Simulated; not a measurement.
## PaTl3 in the BiF3-type structure

Method: PBEsol, scalar-relativistic; collinear spin; PAW, 420 eV, 8×8×8 k-mesh, Gaussian smearing of 0.05 eV; PAW files: the program's generated set soft_2.

Space group Fm-3m (No. 225). a = 7.499 Å, b = 7.499 Å, c = 7.499 Å, α = 90.00°, β = 90.00°, γ = 90.00°
| atom | site | symmetry | x | y | z |
| --- | --- | --- | --- | --- | --- |
| Pa | 4a | m-3m | 0.0000 | 0.0000 | 0.0000 |
| Tl | 4b | m-3m | 0.5000 | 0.0000 | 0.0000 |
| Tl | 8c | -43m | 0.2500 | 0.7500 | 0.7500 |

The structure was built from a prototype; whether the compound forms in it isn't claimed.

Magnetic state: ferromagnetic, site spin moments Pa 0.82 μB.

The cell above was scaled in volume, its shape and atoms being fixed by the lattice's symmetry. Energies are counted from the cell above.

Cell and atoms are those of this level's equilibrium.

| V (Å³/atom) | ΔE (meV/atom) | P from the stress (GPa) |
| --- | --- | --- |
| 25.300 | 8.19 | 2.68 |
| 25.827 | 1.85 | 1.24 |
| 26.354 | 0.00 | -0.01 |
| 26.881 | 1.91 | -1.12 |
| 27.408 | 7.32 | -2.14 |

**Question.** Do the energies and the pressures agree? Compare −ΔE/ΔV between neighbouring points (1 meV/Å³ = 0.1602 GPa) with the mean of their pressures.

**Answer.** 
```tsv
interval (Å³/atom)	−ΔE/ΔV (GPa)	mean P (GPa)
25.30 to 25.83	1.9	2.0
25.83 to 26.35	0.6	0.6
26.35 to 26.88	-0.6	-0.6
26.88 to 27.41	-1.6	-1.6
```
They differ by 0.05 GPa at most.

**Question.** What do the two routes give for V0, B0 and B0′?

**Answer.** A third-order Birch–Murnaghan fit of the energies: V0 = 26.34 Å³/atom, B0 = 59 GPa, B0′ = 5.4. A polynomial of P in ln V, with B = −dP/d ln V at P = 0: V0 = 26.35 Å³/atom, B0 = 59 GPa, B0′ = 4.9. B0′ isn't converged to its last digit.

The largest spin moment goes from 0.67 to 0.92 μB along the curve.

B0·V0 = 59.0 GPa × 26.34 Å³ = 9.70 eV/atom sets the scale: near the minimum ΔE ≈ ½ B0 V0 x², with x = V/V0 − 1, and a pressure of 0.6 GPa squeezes the volume by about 1 %. At the ends of the curve: x = −3.9 % predicts 7.5 meV/atom and the run gives 8.2; x = +4.1 % predicts 8.0 meV/atom and the run gives 7.3. The lopsidedness is anharmonic: atoms resist being pushed together more than being pulled apart.

The moment grows with the volume: wider spacing narrows the bands, and exchange then polarises them more fully.

No spin–orbit coupling, a notable omission for heavy elements. The run wasn't fully tested for a lower electronic state. Site moments are of spin, integrated over atomic spheres. No antiparallel order was tried. The run is a metal.

Cost: 5 of the runs behind this (inputs of 4 atoms) needed 6.7 to 12 s of wall time each (median 7.2 s), on 4 threads (processor not recorded). The program was a development build.
